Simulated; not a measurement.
Does relaxation matter for the field gradients of CsPbBr3 with a Pb vacancy?

Start: a supercell of CsPbBr3 (cubic perovskite type, Pm-3m) built from a COD entry, with all atoms left at the host's positions.

Space group Im-3m (No. 229); a = 11.7400 Å.

| site | Wyckoff | site symmetry | x | y | z |
| --- | --- | --- | --- | --- | --- |
| Cs | 8c | .-3m | 0.2500 | 0.2500 | 0.2500 |
| Pb | 6b | 4/mm.m | 0.5000 | 0.5000 | 0.0000 |
| Br8 | 12e | 4m.m | 0.2500 | 0.5000 | 0.5000 |
| Br9 | 12d | -4m.2 | 0.7500 | 0.0000 | 0.5000 |

One atom of each set is listed; the run and its k-mesh use a cell of 19 atoms with edges of 10.17, 10.17, 10.17 Å.

All values are calculated (DFT, PBE, plane waves and PAW, scalar-relativistic, 420 eV cutoff, Γ-centred 2×2×2 k-points, Fermi–Dirac smearing 0.01 eV, cell charge -2), not measured.

The largest force at the start is 0.047 eV/Å. Relaxing the ions at fixed cell moves them by 0.007 Å at most (atom 17, Br) and 0.004 Å rms. End positions:

Cs (0.2500, 0.2500, 0.2500)
Pb (0.5000, 0.5000, 0.0000)
Br8 (0.2506, 0.5000, 0.5000)
Br9 (0.7500, 0.0000, 0.5000)

```json
{"site": "Cs", "moved (Å)": "0.000", "first shell before": "12 Br at 4.15 Å", "first shell after": "12 Br at 4.15 Å", "V_zz before (10²¹ V/m²)": "-2.87", "η before": "0.00"}
{"site": "Pb", "moved (Å)": "0.000", "first shell before": "6 Br at 2.94 Å", "first shell after": "6 Br at 2.94 Å", "V_zz before (10²¹ V/m²)": "-21.7", "η before": "0.00"}
{"site": "Br8", "moved (Å)": "0.007", "first shell before": "1 Pb at 2.94 Å", "first shell after": "1 Pb at 2.94 Å", "V_zz before (10²¹ V/m²)": "7.45", "η before": "0.00"}
{"site": "Br9", "moved (Å)": "0.000", "first shell before": "2 Pb at 2.93–2.94 Å, angle 180°", "first shell after": "2 Pb at 2.93–2.94 Å, angle 180°", "V_zz before (10²¹ V/m²)": "17.78", "η before": "0.00"}
```

Question: What are V_zz and η after the relaxation?

Answer: 

```json
{"site": "Cs", "V_zz after": "-2.91", "η after": "0.00", "change of V_zz": "-0.04"}
{"site": "Pb", "V_zz after": "-21.3", "η after": "0.00", "change of V_zz": "+0.39"}
{"site": "Br8", "V_zz after": "7.56", "η after": "0.00", "change of V_zz": "+0.11"}
{"site": "Br9", "V_zz after": "17.82", "η after": "0.00", "change of V_zz": "+0.04"}
```

The largest change of V_zz is on Pb, from -21.7 to -21.3. In per cent, |V_zz| changes by +2 on Cs, -2 on Pb, 0 to +1 on Br (all sites that start above 0.5).

The defect repeats with the cell of 19 atoms, so it feels its images: sites between two images don't show the values beside a lone defect, and zeros or small values of η there can come from the images' arrangement. Br carries a gradient in the pure host already, so the values there aren't the defect's effect alone. This high-symmetry form of CsPbBr3 is unstable when cold, to tilts of the octahedra. The symmetry of the cell holds that distortion back, wholly or in part, and it would change the field gradients, the more the larger the distortion. A uniform background compensates the cell's charge. Spin–orbit coupling is left out, which by the program's warning shifts gradients at and beside heavy atoms such as Pb by some per cent, and by up to a factor of two.
Before: The neighbours have not yet relaxed around the defect (largest force 0.047 eV/Å), so a real crystal will differ.

Of two timed runs behind this (inputs of 19 atoms), the shorter took 24 s of wall time and the longer 33 s, on one thread of Arm Neoverse V2. Launch command: `dft run input.yaml --threads 1 --pin off --max-ram 2560MiB --backend cpu --events-out ev --progress --plain --runs-dir out`. The machines were shared, so the times are rough. The program was a development build.
